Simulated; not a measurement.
Input file for the program:

Input:
```yaml
crystal:
  lattice:
    - [3.7693511677, 0.0, 0.0]
    - [-1.8846755838, 3.264353867, 0.0]
    - [0.0, 0.0, 7.1566632281]
  atoms:
    - { symbol: In, position: [0.6666666667, 0.3333333333, 0.8088012584] }
    - { symbol: In, position: [0.3333333333, 0.6666666667, 0.1911987416] }
    - { symbol: Te, position: [0.0, 0.0, 0.5] }
    - { symbol: O, position: [0.6666666667, 0.3333333333, 0.118824816] }
    - { symbol: O, position: [0.3333333333, 0.6666666667, 0.881175184] }
kpoints:
  mp_grid: { grid: [13, 13, 6] }
hamiltonian:
  xc: r2scan
  pseudopotentials: { paw: { folder: ./paw }, kind: paw }
scf:
  occupations: { method: gaussian, width: 0.05 }
relax:
  f_tol: 0.002
  max_steps: 60
  cell: { stress_tol: 0.015 }
output: { eigenvalues: true }
```

Output (shortened):

```
Pseudopotential: In, paw, valence charge 13
Pseudopotential: Te, paw, valence charge 16
Pseudopotential: O, paw, valence charge 6
Functional definition: r2SCAN
Crystal: 5 atoms, lattice volume = 88.059 Å³
Basis set: ecut = 500 eV, 2199 PW (Γ), exchange–correlation on 120×120×216 points (64 copies of the dense FFT grid, shifted against one another)
Bands: 33, of which v1, the nominal top of the filled ones, is band 27 counted from 1 (26 counted from 0)
Symmetry: 12 space group operations
Space group: P-3m1 (ITA 164), of the structure as read, at distance tolerance 4.4e-5 Å
k-points: 112 of 1014
SCF 1 converged in 10 iterations: F = -19356.135340 eV  dr2 = 4.59e-8
relax step   1: F+E_penalty+E_count = -19356.13534019 eV  Δ(F+E_penalty+E_count) = +0.000e0 eV  max|allowed force component| = 6.533e-2 eV/Å  Δτ_max = 0.0000 Å  P = +0.050 GPa  Ω = 88.059 Å³  (10 SCF iters, dr2 threshold 1.00e-7 eV, accepted)
Crystal: 5 atoms, lattice volume = 87.623 Å³
Basis set: ecut = 500 eV, 2197 PW (Γ), exchange–correlation on 120×120×216 points (64 copies of the dense FFT grid, shifted against one another)
SCF 2 converged in 8 iterations: F = -19356.138733 eV  dr2 = 2.07e-8
relax step   2: F+E_penalty+E_count = -19356.13873300 eV  Δ(F+E_penalty+E_count) = -3.393e-3 eV  max|allowed force component| = 7.478e-2 eV/Å  Δτ_max = 0.0130 Å  P = +0.267 GPa  Ω = 87.623 Å³  energy of the carried Pulay correction = +1.125e-4 eV  (8 SCF …
Crystal: 5 atoms, lattice volume = 87.780 Å³
Basis set: ecut = 500 eV, 2221 PW (Γ), exchange–correlation on 120×120×216 points (64 copies of the dense FFT grid, shifted against one another)
SCF 3 converged in 6 iterations: F = -19356.140760 eV  dr2 = 7.68e-8
relax step   3: F+E_penalty+E_count = -19356.14076016 eV  Δ(F+E_penalty+E_count) = -2.027e-3 eV  max|allowed force component| = 5.398e-2 eV/Å  Δτ_max = 0.0051 Å  P = +0.059 GPa  Ω = 87.780 Å³  energy of the carried Pulay correction = +7.192e-5 eV  (6 SCF …
Crystal: 5 atoms, lattice volume = 87.942 Å³
SCF 4 converged in 6 iterations: F = -19356.141052 eV  dr2 = 4.54e-8
relax step   4: F+E_penalty+E_count = -19356.14105241 eV  Δ(F+E_penalty+E_count) = -2.923e-4 eV  max|allowed force component| = 1.677e-2 eV/Å  Δτ_max = 0.0060 Å  P = -0.030 GPa  Ω = 87.942 Å³  energy of the carried Pulay correction = +3.004e-5 eV  (6 SCF …
Crystal: 5 atoms, lattice volume = 87.904 Å³
SCF 5 converged in 6 iterations: F = -19356.141111 eV  dr2 = 4.27e-10
relax step   5: F+E_penalty+E_count = -19356.14111137 eV  Δ(F+E_penalty+E_count) = -5.896e-5 eV  max|allowed force component| = 1.417e-3 eV/Å  Δτ_max = 0.0014 Å  P =  0.000 GPa  Ω = 87.904 Å³  energy of the carried Pulay correction = +3.993e-5 eV  (6 SCF …
Crystal: 5 atoms, lattice volume = 87.904 Å³
SCF 6 converged in 6 iterations: F = -19356.141090 eV  dr2 = 1.35e-12
relax step   6: F+E_penalty+E_count = -19356.14108950 eV  Δ(F+E_penalty+E_count) = +2.187e-5 eV  max|allowed force component| = 1.424e-3 eV/Å  Δτ_max = 0.0000 Å  P =  0.000 GPa  Ω = 87.904 Å³  stress off target by 6.11e-4 GPa  SCF on the basis re-selected at …
SCF converged after 6 iterations
Free energy (F): -19356.141090 eV
Harris-Foulkes:  -19356.141090 eV  (|F-HF|=7.28e-12)
Internal energy: -19356.139836 eV  (E = F + TS)
E sigma→0 (E₀):  -19356.140463 eV
Entropy (-TS):   -0.001254 eV (-0.251 meV/atom)
Fermi energy:    11.212428 eV
--- Per-component energies (eV) ---
  E_band       = -259.964158
  E_kinetic    = 949.642256
  E_local      = -3975.472018  (includes V_loc(G=0)·N_el)
  E_nonlocal   = 828.715342
  E_hartree    = 1743.179507
  E_xc         = -515.445557
  E_vxc        = -497.458448  (∫ρ·V_xc dr)
  E_paw        = -13503.816290  (= ΣΔE_a)
  E_vpaw       = -1083.321499  (= ΣTr[D̂ρ^β])
  E_aug_tail   = 0.000537  (compensation charges beyond the density's cutoff)
  E_vtau       = 31.570653  (kinetic-family band-sum trace: ∫τ·v_τ [+ j·A + Jᵃ·Aᵃ] dr)
  E_ewald      = -4885.095702
  E_core_change = 2.152090  (= ΣΔE_core)
  E_smearing   = -0.001254  (= −TS)
  E_closure    = 0.000000  (closes the sum)
  Σ components = -19356.141090   (vs F -19356.141090, Δ=0.00e0)
--- Forces (eV/Å), atoms counted from 1 ---
  atom   1  In     0.00000000     0.00000000    -0.00083133
  atom   2  In     0.00000000     0.00000000     0.00083133
  atom   3  Te     0.00000000     0.00000000     0.00000000
  atom   4  O      0.00000000     0.00000000     0.00142363
  atom   5  O      0.00000000     0.00000000    -0.00142363
  max |Σ_I F_I| component: 1.85e-17 eV/Å
--- Stress (GPa, compression-positive) ---
       -0.000083       0.000000       0.000000
        0.000000      -0.000083       0.000000
        0.000000       0.000000      -0.000611
  P = ⅓ Tr σ = -0.0003 GPa (-0.003 kbar)
--- Band table (eV; the first three rows and the last of 112) ---
  k-point 0: bands = ["-26.3066", "-26.2925", "-26.2925", "-26.2440", "-26.2440", "-9.5252", "-8.7714", "-4.5004", "-4.5004", "-4.4411", "-4.4411", "-4.4337", "-4.2498", "-4.2498", "-4.1993", "-4.1993", "-3.6086", "-1.5724", "3.9315", "6.3840", "6.7892", …
  k-point 1: bands = ["-26.3066", "-26.2925", "-26.2925", "-26.2440", "-26.2440", "-9.5231", "-8.7724", "-4.5022", "-4.5022", "-4.4402", "-4.4402", "-4.4305", "-4.2493", "-4.2493", "-4.1986", "-4.1986", "-3.6349", "-1.5503", "4.0664", "6.3655", "6.7901", …
  k-point 2: bands = ["-26.3066", "-26.2925", "-26.2925", "-26.2440", "-26.2440", "-9.5190", "-8.7745", "-4.5058", "-4.5058", "-4.4387", "-4.4387", "-4.4237", "-4.2485", "-4.2485", "-4.1973", "-4.1973", "-3.6864", "-1.5081", "4.4205", "6.2492", "6.7921", …
  k-point 111: bands = ["-26.3015", "-26.2953", "-26.2947", "-26.2397", "-26.2379", "-9.0754", "-9.0050", "-4.4496", "-4.3492", "-4.3422", "-4.3288", "-4.2871", "-4.2508", "-4.2379", "-4.2239", "-3.7916", "-3.7293", "0.2785", "3.8473", "4.0056", "4.5329", …
--- Relaxed structure (5 steps of the walk, 5 accepted, 1 SCFs on fresh bases) ---
  F+E_penalty+E_count = -19356.14108950 eV   max|allowed force component| = 1.424e-3 eV/Å   (the final SCF, on the basis selected at the relaxed cell)
  cell:  # Å, volume = 87.9040 Å³
    - [3.7972768035230366, -2.9081435086607868e-11, -1.0850432229876797e-18]
    - [-1.8986384017363331, 3.288538177066861, 0.0]
    - [-2.0601128919603415e-18, -1.1894067326922452e-18, 7.039362992855074]
  atoms:
    - { symbol: In, position: [0.6666666666666666, 0.3333333333333333, 0.8070922775695365] }
    - { symbol: In, position: [0.33333333333333337, 0.6666666666666666, 0.1929077224304635] }
    - { symbol: Te, position: [0.0, 0.0, 0.5] }
    - { symbol: O, position: [0.6666666666666666, 0.3333333333333333, 0.11958280202798541] }
    - { symbol: O, position: [0.33333333333333337, 0.6666666666666666, 0.8804171979720146] }
```

Cost: about 2.7 core-minutes (a rough figure) on shared cores.

The start of the workflow was typed in or built on a structure type; neither database checked (COD, Materials Project) lists it. Whether it is the stable phase at ambient conditions was not checked. The r²SCAN relaxation kept the symmetry of its start; its stability against distortions is not shown here. Spin–orbit coupling is left out wherever it is not named.

Potentials: the earlier of the program's two PAW sets. The files were generated under PBE; for other functionals the program regenerates the frozen cores, and for LDA and PBEsol the local potential too.

The program is a plane-wave DFT code.
